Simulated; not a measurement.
CsCaH$_{3}$ (cubic perovskite, Pm-3m), a = b = c = 4.541 Å, α = β = γ = 90.00°.

Relaxed with PBEsol.

Decompose the optical modes at the zone centre into irreducible representations, and say which are infrared and Raman allowed.

Point group m-3m: Γ_opt = 3T1u + T2u. Infrared: T1u. Raman: none.

Assign frequencies (DFPT, PBEsol in a plane-wave PAW code; without the LO–TO term).

T1u 114, T2u 434, T1u 464, T1u 1044 cm⁻¹.

The first step of the workflow began from a Materials Project structure, measured or hypothetical; the Crystallography Open Database copy checked does not list it. Whether it is the stable phase at ambient conditions was not checked. The PBEsol relaxation kept the symmetry of its start; phonons on a q-mesh show no instability. Spin–orbit coupling is left out wherever it is not named.

Potentials: the later of the program's two PAW sets.
